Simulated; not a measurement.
Problem. S in space group P2/c (No. 13; Pearson symbol mP32) is relaxed with r²SCAN in a plane-wave PAW code. What lattice parameters of the conventional cell result?

Solution. a = 8.390 Å, b = 13.425 Å, c = 9.540 Å, β = 122.3°.

Problem. Give the free coordinates with the occupied sites.

Solution. In one choice of origin and axes:

```
atom  site  symmetry       x       y       z
----  ----  --------  ------  ------  ------
S       4g         1  0.3547  0.6507  0.1797
S       4g         1  0.1932  0.4209  0.1615
S       4g         1  0.2566  0.5546  0.2847
S       4g         1  0.4143  0.3239  0.2964
S       4g         1  0.0827  0.2078  0.8775
S       4g         1  0.2466  0.0224  0.5130
S       4g         1  0.6942  0.1126  0.5508
S       4g         1  0.1452  0.1179  0.3147
```

Problem. Is it a metal or does it have a gap at this level?

Solution. A gap of 2.60 eV.

The first step of the workflow began from a Materials Project structure, measured or hypothetical; the Crystallography Open Database files this formula in space group No. 13, but the cells were not matched. It is not the phase usual at ambient conditions (space group No. 70). The cell was relaxed with r²SCAN under the symmetry of its start; its stability against distortions is not shown here. A crystal of weakly bound molecules computed without a dispersion correction: the cell and the soft elastic constants depend strongly on that.

Potentials: the later of the program's two PAW sets.
